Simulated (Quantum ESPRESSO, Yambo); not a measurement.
**Levels of theory for the gap of MoSe₂ monolayer**

A free-standing MoSe$_{2}$ monolayer (symmetry P-6m2, slab cell 16.3 Å high): one geometry, one set of PBE (stringent potentials; Quantum ESPRESSO, PseudoDojo norm-conserving, 104 Ry, no spin-orbit coupling) orbitals, self-energies from Yambo (6×6×1 Γ-centred k mesh, bands 20 to 122 and a 6 Ry block in the screening, 122 bands in G with the Bruneval-Gonze terminator, plasmon pole fitted at 27.2 eV, slab-truncated Coulomb interaction, stochastic integration of W near q = 0).

The layer was cut from Materials Project entry mp-1634 and relaxed with PBE+D3(BJ) in a cell 16.3 Å high, with the Coulomb interaction truncated along z.

```tsv
level	gap K → K (eV)	rough Yambo cost
PBE (Quantum ESPRESSO)	1.55	–
exchange only (Hartree-Fock self-energy on PBE orbitals)	6.18	about 1/7 (6 states)
G0W0@PBE, plasmon pole	2.25	1 (6 states)
```

Bare exchange has no screening and gives the widest gap.

Costs are rough ratios of core time on shared machines.

Convergence of the G0W0 settings was not tested.

Spin-orbit splittings are left out.
